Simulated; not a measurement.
Input file for the unnamed code:

Unnamed-code input:
```yaml
crystal:
  lattice:
    - [6.657934449, 0.0, 0.0]
    - [-3.3289672245, 5.7659403696, 0.0]
    - [0.0, 0.0, 6.8443317035]
  atoms:
    - { symbol: Lu, position: [0.3468055243, 0.0, 0.75] }
    - { symbol: Lu, position: [0.6531944757, 0.0, 0.25] }
    - { symbol: Lu, position: [0.0, 0.3468055243, 0.75] }
    - { symbol: Lu, position: [0.0, 0.6531944757, 0.25] }
    - { symbol: Lu, position: [0.6531944757, 0.6531944757, 0.75] }
    - { symbol: Lu, position: [0.3468055243, 0.3468055243, 0.25] }
    - { symbol: F, position: [0.0, 0.0, 0.75] }
    - { symbol: F, position: [0.0, 0.0, 0.25] }
    - { symbol: F, position: [0.3333333333, 0.6666666667, 0.6820897815] }
    - { symbol: F, position: [0.6666666667, 0.3333333333, 0.3179102185] }
    - { symbol: F, position: [0.6666666667, 0.3333333333, 0.8179102185] }
    - { symbol: F, position: [0.3333333333, 0.6666666667, 0.1820897815] }
    - { symbol: F, position: [0.3756826379, 0.3053226697, 0.578139113] }
    - { symbol: F, position: [0.6243173621, 0.6946773303, 0.421860887] }
    - { symbol: F, position: [0.6946773303, 0.0703599683, 0.578139113] }
    - { symbol: F, position: [0.3053226697, 0.9296400317, 0.421860887] }
    - { symbol: F, position: [0.9296400317, 0.6243173621, 0.578139113] }
    - { symbol: F, position: [0.0703599683, 0.3756826379, 0.421860887] }
    - { symbol: F, position: [0.3053226697, 0.3756826379, 0.921860887] }
    - { symbol: F, position: [0.6946773303, 0.6243173621, 0.078139113] }
    - { symbol: F, position: [0.0703599683, 0.6946773303, 0.921860887] }
    - { symbol: F, position: [0.9296400317, 0.3053226697, 0.078139113] }
    - { symbol: F, position: [0.6243173621, 0.9296400317, 0.921860887] }
    - { symbol: F, position: [0.3756826379, 0.0703599683, 0.078139113] }
kpoints:
  mp_grid: { grid: [5, 5, 4] }
hamiltonian:
  xc: r2scan
  pseudopotentials: { kind: paw }
scf:
  occupations: { method: gaussian, width: 0.01 }
relax:
  f_tol: 0.002
  max_steps: 60
  cell: { stress_tol: 0.03 }
output: { eigenvalues: true }
```

Output (shortened):

```
Relaxation: its limit of steps is 60 (relax.max_steps)
Pseudopotentials: kind: paw
Pseudopotential: Lu, paw, valence charge 25
Pseudopotential: F, paw, valence charge 7
Functional definition: r2SCAN
Crystal: 24 atoms, lattice volume = 262.749 Å³
Basis set: ecut = 500 eV, 6685 PW (Γ), exchange–correlation on 200×200×200 points (64 copies of the dense FFT grid, shifted against one another)
Bands: 166, of which v1, the nominal top of the filled ones, is band 138 counted from 1 (137 counted from 0)
Symmetry: 12 space group operations
Space group: P-3c1 (ITA 165), of the structure as read, at distance tolerance 6.4e-5 Å
k-points: 17 of 100
PAW frozen core: Lu, regenerated for the run's functional
PAW frozen core: F, regenerated for the run's functional
Initial wavefunctions: pseudopotential atomic-orbital guess
Eigensolver: davidson
Functional: x = r2scan, c = r2scan; τ floored in thin density (d = 2e-4 eV/Å³)
all-band conjugate gradients solve this SCF's bands
SCF 1 converged in 10 iterations: F = -103090.042953 eV  dr2 = 3.63e-9
relax step   1: F+E_penalty+E_count = -103090.04295349 eV  Δ(F+E_penalty+E_count) = +0.000e0 eV  max|allowed force component| = 6.238e-3 eV/Å  Δτ_max = 0.0000 Å  P = +0.013 GPa  Ω = 262.749 Å³  (10 SCF iters, dr2 threshold 1.00e-7 eV, accepted)
density extrapolation: transplant  |δρ|_rms = 9.087e-2 e/Å³  SAD shift = 2.317e-3 e/Å³
Crystal: 24 atoms, lattice volume = 262.778 Å³
Initial density: handed on by an earlier stage of this run
Initial wavefunctions: those handed on with the density
SCF 2 converged in 7 iterations: F = -103090.042931 eV  dr2 = 9.08e-10
relax step   2: F+E_penalty+E_count = -103090.04293085 eV  Δ(F+E_penalty+E_count) = +2.264e-5 eV  max|allowed force component| = 2.267e-3 eV/Å  Δτ_max = 0.0003 Å  P = -0.002 GPa  Ω = 262.778 Å³  energy of the carried Pulay correction = -3.384e-5 eV  (7 SCF …
density extrapolation: transplant  |δρ|_rms = 9.087e-2 e/Å³  SAD shift = 5.699e-4 e/Å³
Crystal: 24 atoms, lattice volume = 262.776 Å³
SCF 3 converged in 6 iterations: F = -103090.042936 eV  dr2 = 1.40e-10
relax step   3: F+E_penalty+E_count = -103090.04293648 eV  Δ(F+E_penalty+E_count) = -5.637e-6 eV  max|allowed force component| = 6.113e-4 eV/Å  Δτ_max = 0.0002 Å  P = -0.002 GPa  Ω = 262.776 Å³  energy of the carried Pulay correction = -3.211e-5 eV  (6 SCF …
Crystal: 24 atoms, lattice volume = 262.776 Å³
Initial wavefunctions: pseudopotential atomic-orbital guess (no wavefunctions were taken with the density)
SCF 4 converged in 4 iterations: F = -103090.042963 eV  dr2 = 2.36e-11
relax step   4: F+E_penalty+E_count = -103090.04296349 eV  Δ(F+E_penalty+E_count) = -2.700e-5 eV  max|allowed force component| = 6.255e-4 eV/Å  Δτ_max = 0.0000 Å  P = -0.002 GPa  Ω = 262.776 Å³  stress off target by 3.88e-3 GPa  SCF on the basis re-selected …
SCF converged after 4 iterations
Stability not checked: this state was not tested for a lower state beside it, because too few of the mixer's solves of this state at the end of the SCF gave a …
Free energy (F): -103090.042963 eV
Harris-Foulkes:  -103090.042963 eV  (|F-HF|=2.91e-11)
Internal energy: -103090.042963 eV  (E = F + TS)
E sigma→0 (E₀):  -103090.042963 eV
Fermi energy:    12.845107 eV
--- Per-component energies (eV) ---
  E_band       = -203.000797
  E_kinetic    = 6265.382987
  E_local      = -46906.786102  (includes V_loc(G=0)·N_el)
  E_nonlocal   = 4735.419165
  E_hartree    = 19184.129861
  E_xc         = -2724.992848
  E_vxc        = -3854.626971  (∫ρ·V_xc dr)
  E_paw        = -47952.084122  (= ΣΔE_a)
  E_vpaw       = 943.961027  (= ΣTr[D̂ρ^β])
  E_aug_tail   = 0.018565  (compensation charges beyond the density's cutoff)
  E_vtau       = 245.370026  (kinetic-family band-sum trace: ∫τ·v_τ [+ j·A + Jᵃ·Aᵃ] dr)
  E_ewald      = -35694.630560
  E_core_change = 3.500091  (= ΣΔE_core)
  E_smearing   =  0.000000  (= −TS)
  E_closure    = 0.000000  (closes the sum)
  Σ components = -103090.042963   (vs F -103090.042963, Δ=0.00e0)
--- Forces (eV/Å), atoms counted from 1 ---
  atom   1  Lu     0.00062554     0.00000000     0.00000000
  atom   2  Lu    -0.00062554     0.00000000     0.00000000
  atom   3  Lu    -0.00031277     0.00054173     0.00000000
  atom   4  Lu     0.00031277    -0.00054173     0.00000000
  atom   5  Lu    -0.00031277    -0.00054173     0.00000000
  atom   6  Lu     0.00031277     0.00054173     0.00000000
  atom   7  F      0.00000000     0.00000000     0.00000000
  atom   8  F      0.00000000     0.00000000     0.00000000
  atom   9  F      0.00000000     0.00000000    -0.00035923
  atom  10  F      0.00000000     0.00000000     0.00035923
  atom  11  F      0.00000000     0.00000000     0.00035923
  atom  12  F      0.00000000     0.00000000    -0.00035923
  atom  13  F      0.00026511     0.00050813     0.00038215
  atom  14  F     -0.00026511    -0.00050813    -0.00038215
  atom  15  F     -0.00057261    -0.00002447     0.00038215
  atom  16  F      0.00057261     0.00002447    -0.00038215
  atom  17  F      0.00030750    -0.00048366     0.00038215
  atom  18  F     -0.00030750     0.00048366    -0.00038215
  atom  19  F      0.00030750     0.00048366    -0.00038215
  atom  20  F     -0.00030750    -0.00048366     0.00038215
  atom  21  F      0.00026511    -0.00050813    -0.00038215
  atom  22  F     -0.00026511     0.00050813     0.00038215
  atom  23  F     -0.00057261     0.00002447    -0.00038215
  atom  24  F      0.00057261    -0.00002447     0.00038215
  max |Σ_I F_I| component: 1.19e-18 eV/Å
--- Stress (GPa, compression-positive) ---
       -0.003883       0.000000       0.000000
        0.000000      -0.003883       0.000000
        0.000000       0.000000       0.001998
  P = ⅓ Tr σ = -0.0019 GPa (-0.019 kbar)
  The stress holds the Pulay correction. Without it, at fixed plane waves, as pw.x and ABINIT print it: P = -0.1899 GPa
  The stress includes an estimate of the error left by incomplete SCF convergence (largest component 0.0001 GPa).
--- Band table (eV; the first three rows and the last of 17) ---
  k-point 0: bands = ["-45.1959", "-45.1913", "-45.1859", "-45.1859", "-45.1853", "-45.1853", "-16.2781", "-16.1152", "-16.0794", "-15.8535", "-15.8030", "-15.6706", "-15.6706", "-15.6706", "-15.6706", "-15.5287", "-15.5287", "-15.4636", "-15.4636", …
  k-point 1: bands = ["-45.1952", "-45.1920", "-45.1858", "-45.1858", "-45.1854", "-45.1854", "-16.2549", "-16.1353", "-16.0037", "-15.8490", "-15.8052", "-15.7866", "-15.7866", "-15.7688", "-15.7688", "-15.4068", "-15.3870", "-15.3870", "-15.3378", …
  k-point 2: bands = ["-45.1936", "-45.1936", "-45.1856", "-45.1856", "-45.1856", "-45.1856", "-16.1966", "-16.1966", "-15.8504", "-15.8504", "-15.8394", "-15.8394", "-15.8394", "-15.8394", "-15.7289", "-15.7289", "-15.2637", "-15.2637", "-15.2637", …
  k-point 16: bands = ["-45.1896", "-45.1896", "-45.1885", "-45.1885", "-45.1867", "-45.1867", "-16.2021", "-16.2021", "-16.0915", "-16.0915", "-15.8919", "-15.8919", "-15.5323", "-15.5323", "-15.5016", "-15.5016", "-15.4281", "-15.4281", "-15.3345", …
  band table: 166 of 166 bands, residual norms ≤ 1.0e-3 eV
--- Relaxed structure (3 steps of the walk, 3 accepted, 1 SCFs on fresh bases) ---
  F+E_penalty+E_count = -103090.04296349 eV   max|allowed force component| = 6.255e-4 eV/Å   (the final SCF, on the basis selected at the relaxed cell)
to start a new deck from the relaxed geometry:
  cell:  # Å, volume = 262.7761 Å³
    - [6.657792759181672, 0.0, 0.0]
    - [-3.328896379590836, 5.765817662583419, 0.0]
    - [0.0, 0.0, 6.845335614024814]
  atoms:
    - { symbol: Lu, position: [0.3468540417281797, 0.0, 0.7500000000000001] }
    - { symbol: Lu, position: [0.6531459582718205, -8.352389719038111e-53, 0.25] }
    - { symbol: Lu, position: [-5.551115123125783e-17, 0.3468540417281796, 0.7500000000000001] }
    - { symbol: Lu, position: [-1.1102230246251565e-16, 0.6531459582718203, 0.25] }
    - { symbol: Lu, position: [0.6531459582718204, 0.6531459582718203, 0.7500000000000001] }
    - { symbol: Lu, position: [0.34685404172817963, 0.3468540417281796, 0.25] }
    - { symbol: F, position: [0.0, 0.0, 0.7500000000000001] }
    - { symbol: F, position: [0.0, 0.0, 0.25] }
    - { symbol: F, position: [0.3333333333333333, 0.6666666666666667, 0.6821325541355256] }
    - { symbol: F, position: [0.6666666666666669, 0.3333333333333333, 0.31786744586447424] }
    - { symbol: F, position: [0.6666666666666669, 0.3333333333333333, 0.8178674458644744] }
    - { symbol: F, position: [0.3333333333333333, 0.6666666666666667, 0.18213255413552576] }
    - { symbol: F, position: [0.37566554528447965, 0.3053259298570573, 0.5781547069810623] }
    - { symbol: F, position: [0.6243344547155203, 0.6946740701429426, 0.42184529301893775] }
    - { symbol: F, position: [0.6946740701429427, 0.07033961542742229, 0.5781547069810623] }
    - { symbol: F, position: [0.3053259298570573, 0.9296603845725778, 0.42184529301893775] }
    - { symbol: F, position: [0.9296603845725777, 0.6243344547155204, 0.5781547069810623] }
    - { symbol: F, position: [0.07033961542742224, 0.37566554528447954, 0.42184529301893775] }
    - { symbol: F, position: [0.3053259298570573, 0.37566554528447954, 0.9218452930189377] }
    - { symbol: F, position: [0.6946740701429427, 0.6243344547155204, 0.07815470698106226] }
    - { symbol: F, position: [0.07033961542742229, 0.6946740701429426, 0.9218452930189377] }
    - { symbol: F, position: [0.9296603845725779, 0.3053259298570573, 0.07815470698106226] }
    - { symbol: F, position: [0.6243344547155204, 0.9296603845725778, 0.9218452930189377] }
    - { symbol: F, position: [0.37566554528447965, 0.07033961542742229, 0.07815470698106226] }
```

Cost: roughly 4 core-minutes on shared cores.

The workflow started from a Materials Project entry (that database holds measured and hypothetical structures alike); the Crystallography Open Database copy checked does not list it. Its standing as an ambient phase is unchecked. The cell was relaxed with r²SCAN under the symmetry of its start; its stability against distortions is not shown here. Scalar-relativistic: spin–orbit coupling is off unless named, which matters more the heavier the elements.

Potentials: the later of the program's two PAW sets.

The unnamed code is a plane-wave DFT program.
